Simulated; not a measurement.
**Computed properties of KNbO₃**

KNbO₃:
```
KNbO3
1.0
    2.82887     1.63325     2.31640
   -2.82887     1.63325     2.31640
    0.00000    -3.26650     2.31640
K Nb O
1 1 3
Direct
  0.98573   0.98573   0.98573
  0.49633   0.49633   0.49633
  0.96950   0.47096   0.47096
  0.47096   0.96950   0.47096
  0.47096   0.47096   0.96950
```

Space group R3m (No. 160); conventional cell a = 5.6577 Å, b = 5.6577 Å, c = 6.9492 Å, α = 90.00°, β = 90.00°, γ = 120.00°.

Method: PBEsol (plane waves, PAW). Structure relaxed to zero pressure with the same functional. Other levels are named where they apply.

Cell and energy:

| Item | Value |
|---|---|
| Volume per atom | 12.84 Å³ |
| Density | 4.65 g/cm³ |
| Formation energy from the elements (no fitted shifts) | -2.56 eV/atom |

Electronic structure:

| Property | Result |
|---|---|
| Band gap | 2.17 eV (indirect) |
| Valence-band maximum | at T |
| Conduction-band minimum | at Γ |
| Smallest direct gap on the standard path | 3.05 eV |
| Electron effective mass, band 1 of 2 at the edge | 1.8 along x, 0.57 along z (mₑ) |
| Electron effective mass, band 2 of 2 at the edge | 0.45 along x, 0.57 along z (mₑ) |
| Electron effective mass with spin–orbit coupling | 0.57, 0.80, 0.80 mₑ (principal values) |
| HSE06 gap on the PBEsol cell | 3.53 eV |
| Gap with spin–orbit coupling | 2.15 eV |

Mechanics:

| Quantity | Result |
|---|---|
| Bulk modulus (Birch–Murnaghan fit) | 132 GPa |
| Pressure derivative B′ | 8.7 |
| Elastic constants (relaxed ions, GPa) | C11 = 237, C12 = 95.3, C13 = 71.9, C14 = -31.3, C33 = 236, C44 = 34.3 |
| Mechanical stability | stable (all eigenvalues of C positive) |
| Hill bulk and shear moduli | 132 and 45.6 GPa |
| Young's modulus | 123 GPa |
| Poisson's ratio | 0.34 |
| Debye temperature from the elastic constants | 447 K |
| Piezoelectric stress constants (proper, relaxed ions, C/m²) | e15 = e24 = 6.10, e16 = e21 = 3.75, e22 = -3.75, e31 = e32 = 2.62, e33 = 3.44 |

Dielectric response:

| Property | Result |
|---|---|
| Electronic dielectric constant ε∞ (DFPT) | 5.67 (xx = yy), 5.24 (zz) |
| Static dielectric constant ε0 (ions relaxed, cell fixed) | 51.4 (xx = yy), 30.2 (zz) |
| Born charges (a third of the trace) | K +1.16, Nb +8.03, O -3.06 e |
| Largest static χ(2) component | 44 pm/V |

Phonons:

| Property | Value |
|---|---|
| Highest zone-centre frequency (without LO–TO term) | 568 cm⁻¹ |
| Zone-centre stability | no imaginary mode at Γ |

This is a known low-temperature phase of the composition, computed here at zero pressure and temperature. The cell was relaxed with PBEsol under the symmetry of its start. No spin polarisation was allowed. Signs of piezoelectric constants follow the polarity of the cell as given. The references are the lowest solids computed at this level, not always the standard phases (solids in place of the gases). Scalar-relativistic: spin–orbit coupling is off unless named, which matters more the heavier the elements.

Potentials: the later of the program's two PAW sets.
